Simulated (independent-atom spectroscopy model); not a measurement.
Simulated survey. Each area is atoms × Dirac-Hartree-Slater cross section × dipole angular factor (unpolarised light) × TPP-2M mean free path, with flat transmission and tabulated elemental binding energies, so there are no chemical shifts. The TPP-2M gap parameter is set to 0, which shortens the paths if the solid is an insulator. Listed are full shells bound by more than 14 eV, with kinetic energy above 150 eV and area above 1 % of the strongest (a doublet is listed only if both partners pass the cuts on binding and kinetic energy, and then whole if its stronger partner passes 1 %); Auger lines and the 2s levels of N, O and F are left out, and shallow levels are bands in real solids. Conditions: photon energy 1253.6 eV, 45° between source and analyser; density 8.451 g/cm³.

Q: Which composition gives this spectrum?

```csv
binding energy (eV),relative intensity
27.1,3.1
28.5,1.6
50.6,1.5
66.2,20.9
68.0,10.8
110.8,10.6
178.8,21.5
181.1,14.7
329.8,18.8
343.5,9.5
430.3,6.4
852.7,100.0
870.0,50.2
1008.6,21.1
```

In this model the signal per atom, relative to the largest, is 0.645 for the peak at 178.8, 1.00 for the peak at 852.7.

A. ZrNi₃
B. ZrNi
C. ZrNi₅
D. Zr₂Ni

A: A. Assignments: 27.1 Zr 4p3/2, 28.5 Zr 4p1/2, 50.6 Zr 4s, 66.2 Ni 3p3/2, 68.0 Ni 3p1/2, 110.8 Ni 3s, 178.8 Zr 3d5/2, 181.1 Zr 3d3/2, 329.8 Zr 3p3/2, 343.5 Zr 3p1/2, 430.3 Zr 3s, 852.7 Ni 2p3/2, 870.0 Ni 2p1/2, 1008.6 Ni 2s. Intensity over signal per atom gives Zr 21.5/0.645 ≈ 33, Ni 100.0/1.00 ≈ 100, in the ratio 1 : 3.
